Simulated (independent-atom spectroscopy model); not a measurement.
# X-ray fluorescence of RbBaPS₄

Material: RbBaPS₄, density 3.101 g/cm³ (from a DFT-relaxed cell). Calculated with the Sherman equation for a thick sample under monochromatic light: primary fluorescence only, ideal detector. Only a fixed set of main lines is modelled (Kα, Kβ; from Sc Lℓ, Lη, Lα, Lβ1-4,6,15, Lγ1-3; from Gd Mα and Mβ, which are rough), and Siegbahn partners within 80 eV are merged at their weighted mean. Lines under 1 keV or 0.3 % are left out.

Conditions: 22.163 keV photons, incidence 60°, take-off 40° from the surface.

```
energy (keV)  assignment  relative intensity  depth (μm)
       4.465    Ba Lα1,2                0.69         4.8
       4.827      Ba Lβ1                0.51         5.8
       4.897    Ba Lβ3,4                0.36         6.0
      13.375    Rb Kα1,2               100.0          34
      14.958    Rb Kβ1,3                19.4          43
      15.185      Rb Kβ2                 2.3          44
```

The depth is the 1/e sampling depth of each line in this geometry.

No peak is listed for P, S: its lines are not excited, lie outside the range or fall under the cut.
